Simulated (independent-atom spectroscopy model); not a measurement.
## X-ray reflectivity of V / GaAs

Model calculation of the specular X-ray reflectivity by Parratt recursion with Névot-Croce roughness and Henke factors; no beam divergence or background; θ is the grazing angle of incidence, not 2θ. Photon energy 8047.8 eV; layers from the top.

| layer | density (g/cm³) | thickness (nm) | roughness of its top (nm) |
| --- | --- | --- | --- |
| V | 5.62 | 5.82 | 0.78 |
| GaAs | 5.32 | substrate | 0.18 |

```csv
θ (°),log₁₀ R
0.1,-0.03
0.15,-0.04
0.2,-0.06
0.25,-0.09
0.3,-0.19
0.35,-0.86
0.4,-1.19
0.45,-1.46
0.5,-1.69
0.55,-1.92
0.6,-2.15
0.65,-2.39
0.7,-2.63
0.75,-2.87
0.8,-3.11
0.85,-3.32
0.9,-3.49
0.95,-3.60
1,-3.67
1.05,-3.73
1.1,-3.79
1.15,-3.86
1.2,-3.96
1.25,-4.07
1.3,-4.22
1.35,-4.40
1.4,-4.61
1.45,-4.87
1.5,-5.19
1.55,-5.57
1.6,-5.96
1.65,-6.04
1.7,-5.86
1.75,-5.70
1.8,-5.61
1.85,-5.58
1.9,-5.59
1.95,-5.65
2,-5.74
2.05,-5.87
2.1,-6.03
2.15,-6.22
2.2,-6.45
2.25,-6.68
2.3,-6.85
2.35,-6.91
2.4,-6.87
2.45,-6.80
2.5,-6.75
2.55,-6.72
```

The reflectivity stays below one half from 0.35° on. Away from its ends the grid shows 2 minima deeper than 0.02 in log₁₀ R, and log₁₀ R is -6.7 at 2.55°.
